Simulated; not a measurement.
LuIn$_{3}$:
```
CELL_PARAMETERS angstrom
      4.52056     0.00000     0.00000
      0.00000     4.52056     0.00000
      0.00000     0.00000     4.52056
ATOMIC_POSITIONS crystal
  Lu 0.00000 0.00000 0.00000
  In 0.00000 0.50000 0.50000
  In 0.50000 0.00000 0.50000
  In 0.50000 0.50000 0.00000
```

Relaxed with PBEsol.

Task: Decompose the optical modes at the zone centre into irreducible representations, and say which are infrared and Raman allowed.

Result: Point group m-3m: Γ_opt = 2T1u + T2u. Infrared: T1u. Raman: none.

Task: Assign frequencies (DFPT, PBEsol (plane waves, PAW)).

Result: T1u 90, T2u 93, T1u 144 cm⁻¹.

Space group Pm-3m (Cu3Au type). The workflow started from an entry of the Crystallography Open Database (COD). Its standing as an ambient phase is unchecked. The cell was relaxed with PBEsol under the symmetry of its start; of distortions, only those at the zone centre were tested. As this level gives no gap, phonon frequencies hold no LO–TO term and depend on the k-mesh and smearing (Fermi–Dirac, 0.1 eV here). Spin–orbit coupling is left out wherever it is not named.

Potentials: the later of the program's two PAW sets.
